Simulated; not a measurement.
SiRu:
```
CELL_PARAMETERS angstrom
      4.68368     0.00000     0.00000
      0.00000     4.68368     0.00000
      0.00000     0.00000     4.68368
ATOMIC_POSITIONS crystal
  Si 0.16249 0.33751 0.66249
  Si 0.33751 0.66249 0.16249
  Si 0.66249 0.16249 0.33751
  Si 0.83751 0.83751 0.83751
  Ru 0.87134 0.62866 0.37134
  Ru 0.62866 0.37134 0.87134
  Ru 0.37134 0.87134 0.62866
  Ru 0.12866 0.12866 0.12866
```

Relaxed with HSE06. Special points in fractions of this cell's reciprocal vectors: Γ (0.000, 0.000, 0.000); X (0.000, 0.500, 0.000); M (0.500, 0.500, 0.000); R (0.500, 0.500, 0.500); X1 (0.500, 0.000, 0.000).

List the band energies nearest the valence-band maximum at these points for plane-wave PAW HSE06.

In eV from the valence-band maximum; about four levels below and three above (degenerate sets whole), none deeper than 8.9 eV; points with the same levels are listed once.

```csv
k,below,above
Γ,-0.73 -0.73 -0.73 -0.70 -0.70,1.70 1.70 1.70
X,-1.35 -1.35 -0.30 -0.30,0.83 0.83 3.08 3.08
M,-1.94 -1.94 -1.24 -1.24,1.64 1.64 2.19 2.19
R,-1.43 -1.43 -1.43 -1.43,1.36 1.36 1.36 1.36
```

Space group P2_13. The cell was relaxed with HSE06 under the symmetry of its start. No spin polarisation was allowed. The hybrid was solved on a coarse mesh, the path and, where they were found, the r²SCAN edge points; its band edges are the extreme levels among these. Spin–orbit coupling is left out wherever it is not named.

Potentials: the later of the program's two PAW sets.
